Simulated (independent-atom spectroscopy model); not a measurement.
# Dy₃Cu₄Sn₄: electron backscattering and penetration

Material: Dy₃Cu₄Sn₄, density 8.993 g/cm³ (from a DFT-relaxed cell). Monte Carlo simulation with 6000 electron tracks, free-atom Dirac elastic cross sections and the Joy-Luo stopping power; no straggling, secondaries or channelling.

Input settings:

```yaml
task: "sem"
elements: ["Dy", "Cu", "Sn"]
counts: [3, 4, 4]
density: 8.993   # g/cm^3
beam_energy: [7, 10, 30]   # keV
tilt: 45   # deg
```

Beam tilt 45° from the normal.

```
beam (keV)  backscatter coefficient  mean exit energy / beam energy  depth holding 99 % of tracks (nm)  median deposition depth (nm)  radius holding 90 % of exits (nm)
         7                     0.49                            0.76                                200                            51                                110
        10                     0.49                            0.77                                330                            90                                190
        30                     0.51                            0.78                               2000                           550                               1100
```

Run: 1.3 s of CPU time on 1 thread of Intel(R) Xeon(R) Processor @ 2.60GHz (shared host), peak memory 0.87 GiB.
